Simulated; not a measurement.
Consider the following.

SiO₂:
```yaml
crystal:
  lattice:
    - [4.94828, 0.00000, 0.00000]
    - [-2.47414, 4.28534, 0.00000]
    - [0.00000, 0.00000, 5.44127]
  atoms:
    - { symbol: Si, position: [0.00000, 0.47027, 0.33333] }
    - { symbol: Si, position: [0.52973, 0.52973, 0.00000] }
    - { symbol: Si, position: [0.47027, 0.00000, 0.66667] }
    - { symbol: O, position: [0.14537, 0.73288, 0.54797] }
    - { symbol: O, position: [0.26712, 0.41249, 0.21464] }
    - { symbol: O, position: [0.58751, 0.85463, 0.88130] }
    - { symbol: O, position: [0.73288, 0.14537, 0.45203] }
    - { symbol: O, position: [0.41249, 0.26712, 0.78536] }
    - { symbol: O, position: [0.85463, 0.58751, 0.11870] }
```

This is the PBEsol-relaxed structure. Cartesian axes are those of the cell as given.

Question: All from the unnamed program at the PBEsol level (PAW), unless another level is named. Predict the Debye temperature from the elastic constants.

Answer: 542 K.

Question: Next, the elastic constants (relaxed ions, GPa)?

Answer: C11 = 75.7, C12 = 4.8, C13 = 8.4, C14 = 17.6, C33 = 93.2, C44 = 53.3.

Space group P3_221. Symmetry was held in the PBEsol relaxation.

Potentials: the earlier of the program's two PAW sets. The files were generated under PBE; for other functionals the program regenerates the frozen cores, and for LDA and PBEsol the local potential too.
